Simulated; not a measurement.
BaClF in space group P4/nmm (No. 129; Cl on 2c, F on 2a, Ba on 2c), the unnamed program at the PBE level (PAW). The conduction-band minimum lies at Γ, with 1 equivalent valley. Second derivatives d²E/dk² of the lowest band at one valley (eV·Å²), along Cartesian directions:

```csv
direction,d²E/dk²
[100],15.65
[010],15.65
[001],7.961
[110],15.65
[101],11.80
[011],11.80
```

Question: Find the principal effective masses, the density-of-states mass and the conductivity mass.

Answer: Off-diagonal terms follow from H_xy = H[110] − (H_xx + H_yy)/2, and m*/mₑ = 7.620 eV·Å² over each eigenvalue: 0.49, 0.49, 0.96. One valley's DOS mass (m₁m₂m₃)^(1/3) = 0.61, conductivity mass 3/(Σ 1/mᵢ) = 0.58 mₑ.

Question: What effective density of states Nc follows at 300 K for parabolic valleys?

Answer: Nc = 2.509e19 × 1 × (0.61)^(3/2) ≈ 1.2e19 cm⁻³.

The workflow started from an entry of the Crystallography Open Database (COD). Whether it is the stable phase at ambient conditions was not checked. Symmetry was held in the PBE relaxation; its stability against distortions is not shown here. Scalar-relativistic: spin–orbit coupling is off unless named, which matters more the heavier the elements.

Potentials: the later of the program's two PAW sets.

Edges and masses are those of Kohn–Sham bands, whose gap is no quasiparticle gap.
